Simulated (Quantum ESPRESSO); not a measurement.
## Electric field gradients in NaYF$_{4}$ (changed cell)

```yaml
crystal:
  lattice:
    - [3.74319, 0.00000, 0.00000]
    - [0.00000, 3.74319, 0.00000]
    - [0.00000, 0.00000, 5.53511]
  atoms:
    - { symbol: Na, position: [0.00000, 0.00000, 0.00000] }
    - { symbol: Y, position: [0.50000, 0.50000, 0.50000] }
    - { symbol: F, position: [0.50000, 0.00000, 0.73182] }
    - { symbol: F, position: [0.50000, 0.00000, 0.26818] }
    - { symbol: F, position: [0.00000, 0.50000, 0.73182] }
    - { symbol: F, position: [0.00000, 0.50000, 0.26818] }
```
The cell was made here from a computed Materials Project entry: strained by +2 % along the unique axis and by -1 % across it, atoms relaxed (PBE without dispersion, pw.x of a modified build of Quantum ESPRESSO, symmetry kept). The parent is NaYF4 in P4/mmm; whether this form has been observed was not checked. Stability against distortions was not tested. The run has no spin polarisation.

Convention: |Vzz| is the largest principal value, η_Q = (Vxx − Vyy)/Vzz, |C_Q| = |eQVzz/h|. Cores are frozen. Against all-electron runs on small test molecules, this scheme's |Vzz| missed by −6 to +4 % (−29 % in KF) on F. Na, Y had no test against all-electron runs.

Quadrupole moments taken as inputs (sizes, barn, from the tables of PySCF and pymatgen): ²³Na 0.104.

What do the calculations give at each independent site (field gradients by PBE PAW (JTH datasets; density from pw.x of Quantum ESPRESSO, gradients reconstructed from it by a script), 30 Ha, k-mesh 6×6×4 through Γ)?


```csv
site,site symmetry,Vzz (a.u.),η_Q,∣C_Q∣ (MHz)
Na (atom 1),4/mmm,-0.036,0.00,0.89 (²³Na)
Y (atom 2),4/mmm,0.119,0.00,–
"F (atoms 3, 4, 5, 6)",2mm,-0.271,0.70,–
```
